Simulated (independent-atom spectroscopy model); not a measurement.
Monte Carlo simulation with 6000 electron tracks, free-atom Dirac elastic cross sections and the Joy-Luo stopping power; no straggling, secondaries or channelling. Densities come from database cells, mostly DFT-relaxed, and some compounds are hypothetical. Beam energy 15 keV, normal incidence.

Problem. Order these materials by backscatter coefficient, smallest first.
A. MgV₄S₈ (3.339 g/cm³)
B. V (6.11 g/cm³)
C. LiMgVO₄ (3.211 g/cm³)
D. DyCr₆Ge₆ (8.026 g/cm³)

Solution. C (0.14), A (0.22), B (0.26), D (0.33).

Time and hardware: 4 timed runs behind this took 0.87 to 3.2 s of wall time each, on one thread of Intel Xeon at 2.6 GHz (Ice Lake). The hosts were shared, so the times are rough.
